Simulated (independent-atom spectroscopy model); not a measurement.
## Angle-resolved photoemission from 2 nm ZnSe on Al₂O₃

Calculated: angle-resolved photoelectron peak ratio of a uniform film on a substrate, with effective attenuation lengths from TPP-2M inelastic mean free paths (nominal band gaps) corrected for elastic scattering by the single-scattering albedo, Dirac-Hartree-Slater cross sections, magic-angle geometry in the dipole approximation. Angles are from the surface normal. Film ZnSe (4.76 g/cm³) on Al₂O₃ (3.95 g/cm³), photon energy 9251.7 eV, peaks Se 2s (film) and Al 1s (substrate).

Attenuation lengths: 9.83 nm for the film peak in the film, 9.93 nm for the substrate peak in the film and 12.7 nm in the substrate.

The ratio is R = R∞·[1 − exp(−d/(L_f cos θ))]/exp(−d/(L_s cos θ)), with L_f and L_s the first two lengths and R∞ = 0.7006 the ratio of the bulk signals, which holds the third.

```tsv
emission angle (°)	film/substrate ratio
0	0.158
10	0.160
20	0.169
30	0.185
40	0.213
45	0.233
50	0.260
55	0.297
```
